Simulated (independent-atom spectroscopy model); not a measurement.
Photoelectron survey of CeSiO₄

Material: CeSiO₄, density 5.145 g/cm³ (from a cell in the Crystallography Open Database). Simulated survey. Each area is atoms × Dirac-Hartree-Slater cross section × dipole angular factor (unpolarised light) × TPP-2M mean free path, with flat transmission and tabulated elemental binding energies, so there are no chemical shifts. The TPP-2M gap parameter is set to 0, which shortens the paths if the solid is an insulator. At this photon energy non-dipole terms are ignored and TPP-2M is extrapolated. Listed are full shells bound by more than 14 eV, with kinetic energy above 150 eV and area above 1 % of the strongest (a doublet is listed only if both partners pass the cuts on binding and kinetic energy, and then whole if its stronger partner passes 1 %); Auger lines and the 2s levels of N, O and F are left out, and shallow levels are bands in real solids.

Conditions: photon energy 9251.7 eV, 60° between source and analyser.

```
binding energy (eV)  assignment  relative intensity
               17.0    Ce 5p3/2                 1.1
               19.8    Ce 5p1/2                0.68
               37.8       Ce 5s                 1.1
              109.0       Ce 4d                 3.8
              149.7       Si 2s                 1.2
              206.5    Ce 4p3/2                 7.3
              223.2    Ce 4p1/2                 4.3
              291.0       Ce 4s                 5.6
              532.0        O 1s                 7.0
              883.8    Ce 3d5/2                10.5
              902.4    Ce 3d3/2                 7.8
             1187.0    Ce 3p3/2                31.6
             1274.0    Ce 3p1/2                18.3
             1436.0       Ce 3s                21.0
             1839.0       Si 1s                15.4
             5723.0    Ce 2p3/2               100.0
             6164.0    Ce 2p1/2                53.2
             6548.0       Ce 2s                38.9
```

**Question.** How do the shares of the listed intensity compare with the atomic fractions?

**Answer.** Ce: 92.8 % of the intensity, 16.7 % of the atoms; Si: 5.1 % of the intensity, 16.7 % of the atoms; O: 2.1 % of the intensity, 66.7 % of the atoms. Subshell cross sections and mean free paths differ from peak to peak.
